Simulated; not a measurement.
Input and command of a calculation (plane waves; scalar-relativistic PAW potentials unless the input names others):

```yaml
crystal:
  lattice:
    - [3.39256854, 0.0, 0.0]
    - [0.0, 3.39256854, 0.0]
    - [0.0, 0.0, 3.39256854]
  atoms:
    - { symbol: Zn, position: [0.0, 0.0, 0.0] }
    - { symbol: O, position: [0.0, 0.5, 0.5], spin: 1.46 }
    - { symbol: O, position: [0.5, 0.0, 0.5], spin: 1.46 }
    - { symbol: O, position: [0.5, 0.5, 0.0], spin: 1.46 }
basis:
  ecutwfc: 420
kpoints:
  mp_grid: { grid: [14, 14, 14] }
hamiltonian:
  xc: pbe
  pseudopotentials: { kind: nc }
scf:
  occupations: { method: gaussian, width: 0.1 }
  max_iter: 100
output:
  forces: true
  eigenvalues: true
  stress: true
magnetization:
  spin_polarized: true
  spin_orbit: true
```

```bash
dft run input.yaml --threads 1 --pin off --max-ram 2560MiB --backend cpu --events-out ev --progress --plain --runs-dir out
```

Task: What is wrong with this input?

Result: The program refuses it, because of spin-orbit coupling on scalar files and without noncollinear: true (magnetization: {"spin_polarized": true} → {"spin_polarized": true, "spin_orbit": true}; hamiltonian.pseudopotentials: not typed → {"kind": "nc"}). With the sound run's settings it is accepted.

Abridged log:
```
Error: 2 input errors — fix all and re-run
  1. inconsistent input (magnetization.spin_orbit, magnetization.noncollinear): true requires noncollinear: true — spin–orbit coupling acts on 2-spinor wavefunctions; set both flags
  2. inconsistent input (magnetization.spin_orbit, hamiltonian.pseudopotentials.kind): true requires a fully-relativistic hamiltonian.pseudopotentials.kind (nc_fr or paw_fr), or kind: all_electron without datasets and paw, which then solves Dirac's equation on LAPW. paw_fr resolves this project's PAW files (source: dft) by j as it reads them
```